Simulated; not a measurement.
Calculated with an electronic-structure code: KYbCd$_{2}$, settings compared

The input file (plane waves):

```yaml
crystal:
  lattice:
    - [2.015249, 3.490514, 0.0]
    - [-2.015249, 3.490514, 0.0]
    - [-2.015249, 1.163501, 7.417519]
  atoms:
    - { symbol: K, position: [0.5, 0.0, 0.5] }
    - { symbol: Yb, position: [0.0, 0.0, 0.0] }
    - { symbol: Cd, position: [0.2653, 0.4694, 0.7959] }
    - { symbol: Cd, position: [0.7347, 0.5306, 0.2041] }
  symmetry: { tolerance: 0.0003 }
kpoints:
  mp_grid: { grid: [5, 5, 5], shift: [0, 0, 0] }
magnetization:
  spin_polarized: false
scf:
  occupations: { method: fermi_dirac }
hamiltonian:
  pseudopotentials: { kind: paw }
  xc: pbe
basis:
  ecutwfc: 420
output:
  forces: true
  stress: true
  eigenvalues: true
relax:
  max_steps: 40
  cell: {}
```

Run with:

```bash
dft run input.yaml --threads 1 --pin off --max-ram 2560MiB --backend cpu --events-out ev --progress --plain --runs-dir out
```

Origin of the cell: a known structure type with other elements, at an estimated volume, so it need not be a known compound.

The smearing width isn't typed, so it takes its default of 0.1 eV.

Output of this run (shortened):

```
SCF iter   1: F=—  HF=-31839.890619 eV  Δρ=6.03e-3  dr2=1.34e-1
SCF iter   2: F=—  HF=-31839.876482 eV  Δρ=3.52e-3  dr2=2.35e-2  defer=4
SCF iter   3: F=—  HF=-31839.872553 eV  Δρ=1.78e-3  dr2=3.80e-3  defer=4
SCF iter   4: F=—  HF=-31839.873961 eV  Δρ=6.11e-3  dr2=3.91e-2  defer=4  recentre
SCF iter   5: F=—  HF=-31839.871883 eV  Δρ=1.34e-3  dr2=1.96e-3  defer=4
SCF iter   6: F=—  HF=-31839.871793 eV  Δρ=3.93e-4  dr2=1.92e-4  defer=4
SCF iter   7: F=—  HF=-31839.871791 eV  Δρ=2.23e-4  dr2=5.55e-5  defer=4
SCF iter   8: F=—  HF=-31839.871812 eV  Δρ=1.24e-4  dr2=1.52e-5  defer=4
SCF iter   9: F=—  HF=-31839.871811 eV  Δρ=5.44e-5  dr2=3.26e-6  defer=3
SCF iter  10: F=—  HF=-31839.871811 eV  Δρ=1.36e-5  dr2=2.49e-7  defer=3
SCF iter  11: F=-31839.871811 eV  HF=-31839.871811 eV  Δρ=7.98e-6  dr2=6.31e-8
relax step   1: F+E_penalty+E_count = -31839.871811 eV  Δ(F+E_penalty+E_count) = +0.000e0 eV  max|allowed force component| = 1.185e0 eV/Å  Δτ_max = 0.0000 Å  P = +15.046 GPa  Ω = 104.353 Å³ […]
relax step   2: F+E_penalty+E_count = -31840.944330 eV  Δ(F+E_penalty+E_count) = -1.073e0 eV  max|allowed force component| = 3.571e-1 eV/Å  Δτ_max = 0.1014 Å  P = +7.119 GPa  Ω = 117.975 Å³ […]
relax step   3: F+E_penalty+E_count = -31841.342744 eV  Δ(F+E_penalty+E_count) = -3.984e-1 eV  max|allowed force component| = 1.130e-1 eV/Å  Δτ_max = 0.0307 Å  P = +3.613 GPa  Ω = 128.601 Å³ […]
relax step   4: F+E_penalty+E_count = -31841.523562 eV  Δ(F+E_penalty+E_count) = -1.808e-1 eV  max|allowed force component| = 1.465e-2 eV/Å  Δτ_max = 0.0104 Å  P = +1.358 GPa  Ω = 137.851 Å³ […]
relax step   5: F+E_penalty+E_count = -31841.572086 eV  Δ(F+E_penalty+E_count) = -4.852e-2 eV  max|allowed force component| = 1.215e-2 eV/Å  Δτ_max = 0.0030 Å  P = -0.207 GPa  Ω = 143.735 Å³ […]
[… 9 lines left out …]
relax step  15: F+E_penalty+E_count = -31841.831184 eV  Δ(F+E_penalty+E_count) = -1.101e-5 eV  max|allowed force component| = 2.603e-3 eV/Å  Δτ_max = 0.0016 Å  P = -0.012 GPa  Ω = 138.673 Å³ […]
relax step  16: F+E_penalty+E_count = -31841.839229 eV  Δ(F+E_penalty+E_count) = -8.044e-3 eV  max|allowed force component| = 2.652e-3 eV/Å  Δτ_max = 0.0000 Å  P = +0.117 GPa  Ω = 138.673 Å³  stress off target by 3.61e-1 GPa […]
relax step  17: F+E_penalty+E_count = -31841.841712 eV  Δ(F+E_penalty+E_count) = -2.483e-3 eV  max|allowed force component| = 1.669e-3 eV/Å  Δτ_max = 0.0021 Å  P = +0.042 GPa  Ω = 138.751 Å³ […]
relax step  18: F+E_penalty+E_count = -31841.842271 eV  Δ(F+E_penalty+E_count) = -5.596e-4 eV  max|allowed force component| = 1.224e-4 eV/Å  Δτ_max = 0.0016 Å  P = +0.004 GPa  Ω = 138.650 Å³ […]
relax step  19: F+E_penalty+E_count = -31841.842262 eV  Δ(F+E_penalty+E_count) = +9.218e-6 eV  max|allowed force component| = 1.394e-4 eV/Å  Δτ_max = 0.0000 Å  P = +0.004 GPa  Ω = 138.650 Å³  stress off target by 7.73e-3 GPa […]
SCF 19 converged in 9 iterations: F = -31841.842262 eV  dr2 = 5.95e-12
basis re-selected at this cell: Δ(F+E_penalty+E_count) = +9.218e-6 eV, ΔP = -0.001 GPa vs the last step (what re-selecting the basis moved, of the pressure what is left beyond the Pulay corre […]
SCF converged after 9 iterations
Free energy (F): -31841.842262 eV
Harris-Foulkes:  -31841.842262 eV  (|F-HF|=2.18e-11)
Internal energy: -31841.667623 eV  (E = F + TS)
E sigma→0 (E₀):  -31841.754943 eV
Entropy (-TS):   -0.174639 eV (-43.660 meV/atom)
Fermi energy:    8.096293 eV
--- Per-component energies (eV) ---
  E_band       = -1177.320177
  E_kinetic    = 1616.076930
  E_local      = -17194.123316  (includes V_loc(G=0)·N_el)
  E_nonlocal   = 626.445530
  E_hartree    = 7786.461124
  E_xc         = -650.488511
  E_vxc        = -809.406458  (∫ρ·V_xc dr)
  E_paw        = -16299.922555  (= ΣΔE_a)
  E_vpaw       = -989.235413  (= ΣTr[D̂ρ^β])
  E_aug_tail   = 0.000027  (compensation charges beyond the density's cutoff)
  E_ewald      = -7726.116852
  E_smearing   = -0.174639  (= −TS)
  Σ components = -31841.842262   (vs F -31841.842262, Δ=0.00e0)
--- Forces (eV/Å), atoms counted from 1 ---
  atom   1  K     -0.000000     0.000000     0.000000
  atom   2  Yb     0.000000    -0.000000     0.000000
  atom   3  Cd    -0.000000    -0.000000     0.000139
  atom   4  Cd     0.000000     0.000000    -0.000139
  max |Σ_I F_I| component: 4.63e-18 eV/Å
--- Stress (GPa, compression-positive) ---
        0.007729       0.000000       0.000000
        0.000000       0.007729       0.000000
        0.000000       0.000000      -0.004348
  P = ⅓ Tr σ = 0.0037 GPa (0.037 kbar)
--- Relaxed structure (16 steps of the walk, 16 accepted, 3 SCFs on fresh bases) ---
  F+E_penalty+E_count = -31841.842262 eV   max|allowed force component| = 1.394e-4 eV/Å   (the final SCF, on the basis selected at the relaxed cell)
  cell:  # Å, volume = 138.6503 Å³
    - [1.940253, 3.360617, 8.306e-7]
    - [-1.940253, 3.360617, 8.306e-7]
    - [-1.940253, 1.120203, 10.631961]
  atoms:
    - { symbol: K, position: [0.500000, 5.551e-17, 0.5] }
    - { symbol: Yb, position: [-1.023e-19, 2.046e-19, -3.069e-19] }
    - { symbol: Cd, position: [0.258008, 0.483983, 0.774025] }
    - { symbol: Cd, position: [0.741992, 0.516017, 0.225975] }
```

The same input was run again with these changes:

1. `basis.xc_grid` default → 4; `scf.lower_state_search` default → "off"; `accuracy` default → high
2. `basis.xc_grid` default → 3; `hamiltonian.pseudopotentials` { kind: paw } → { kind: paw, source: jth }; `basis.ecutrho_ratio` default → 4
3. `scf.occupations.method` fermi_dirac → gaussian; `scf.occupations.width` default → 0.01
4. `basis.ecutwfc` 420 → "600 eV"; `scf.algorithm` default → density_mixing; `scf.occupations.method` fermi_dirac → tetrahedron

```csv
run,end,SCF iterations,volume (Å³/atom),max force component (eV/Å),moment (μB),ΔE(σ→0) (meV/atom)
base,converged,206,34.66,0.000,–,0
1,converged,208,34.66,0.000,–,0.00
2,input refused,0,–,–,–,–
3,converged,298,34.77,0.006,–,0.62
4,converged,257,34.75,0.003,–,-4.50
```

Energies are compared only where functional, datasets, charge and starting cell are the same.

Caveats of the base run: f shells without a U or exact exchange are poorly placed; no dispersion correction, so spacings can come out too large where layers or molecules are weakly bound; no spin polarisation, so a magnetic state may lie lower; no spin-orbit coupling, though heavy elements are present; the k mesh is coarse if the cell is a metal; the relaxation held the start's symmetry, so the end may be a saddle point.

Run 4: forces and stress under tetrahedra may miss the slope of the energy.

The base run ran for 2.5 min on 1 thread of Arm Neoverse V2, on a shared host, peak memory 0.46 GiB, from the program's own first density.
